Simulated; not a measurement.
**PaSi in the rocksalt structure**

Computed with an electronic-structure code (plane waves, PAW, 420 eV cutoff): PBE+U (U_eff = 3 eV on Pa 5f), scalar-relativistic, collinear spin, 10×10×10 k-mesh, Gaussian smearing of 0.05 eV. The datasets are the program's generated set soft_2.

```
Pa Si
1.0
     0.00000    2.94932    2.94932
     2.94932    0.00000    2.94932
     2.94932    2.94932    0.00000
Pa Si
1 1
Cartesian
  2.9493 2.9493 2.9493
  0.0000 0.0000 0.0000
```

The start was a prototype's sites filled with these elements, not a measured cell.

Magnetic state: ferromagnetic, site spin moments Pa 0.85 μB.

The cell above was scaled in volume, with the cubic shape held. Energies are counted from the cell above.

At this volume the pressure is -0.03 GPa.

The electronic state has lower symmetry than the lattice and leaves a non-hydrostatic stress of up to 0.7 GPa in this cell.

```json
{"V (Å³/atom)": "24.24", "ΔE (meV/atom)": "23.9", "P (GPa)": "5.8", "largest moment (μB)": "0.83"}
{"V (Å³/atom)": "24.63", "ΔE (meV/atom)": "12.2", "P (GPa)": "4.0", "largest moment (μB)": "0.84"}
{"V (Å³/atom)": "25.14", "ΔE (meV/atom)": "2.9", "P (GPa)": "1.9", "largest moment (μB)": "0.85"}
{"V (Å³/atom)": "25.65", "ΔE (meV/atom)": "0.0", "P (GPa)": "0.0", "largest moment (μB)": "0.85"}
{"V (Å³/atom)": "26.17", "ΔE (meV/atom)": "3.0", "P (GPa)": "-1.8", "largest moment (μB)": "0.86"}
{"V (Å³/atom)": "26.68", "ΔE (meV/atom)": "11.2", "P (GPa)": "-3.3", "largest moment (μB)": "0.88"}
{"V (Å³/atom)": "27.45", "ΔE (meV/atom)": "?", "P (GPa)": "?", "largest moment (μB)": "?"}
{"V (Å³/atom)": "28.22", "ΔE (meV/atom)": "62.9", "P (GPa)": "-7.2", "largest moment (μB)": "0.90"}
```

(1) Fill in the withheld row.

(2) What do the points give for the equilibrium volume, the bulk modulus and its pressure derivative (third-order Birch–Murnaghan)?

Answers:

(1) ΔE (meV/atom): 32.4, P (GPa): -5.4, largest moment (μB): 0.89.

(2) V0 = 25.64 Å³/atom, B0 = 91 GPa, B0′ = 4.0.

B0·V0 = 91.4 GPa × 25.64 Å³ = 14.63 eV/atom sets the scale: near the minimum ΔE ≈ ½ B0 V0 x², with x = V/V0 − 1, and a pressure of 0.9 GPa squeezes the volume by about 1 %. At the ends of the curve: x = −5.5 % predicts 21.8 meV/atom and the run gives 23.9; x = +10.0 % predicts 73.9 meV/atom and the run gives 62.9. The lopsidedness is anharmonic: atoms resist being pushed together more than being pulled apart.

Open d and f shells can converge to several self-consistent states; this is the one that the run reached. Scalar-relativistic only: spin–orbit splittings of the heavy atoms' levels are missing. The order of the orbitals lowers the symmetry, along an axis that is one of several equivalent ones. Site moments are of spin, integrated over atomic spheres. A displaced or strained copy of the relaxed cell lay 1.4 meV/atom lower, so the structure isn't a true minimum at this level, unless the mesh, which matters in a metal, makes it so. Outside insulating oxides and halides a U of this size tends to overlocalise the f electrons and swell the cell by several per cent or more; the magnetism that it makes in a metal isn't a prediction either.

Time and hardware: 9 of the runs behind this (inputs of 2 atoms) took 32 s to 2.4 min of wall time each (median 38 s), on 2 threads (processor not recorded). The program was a development build.
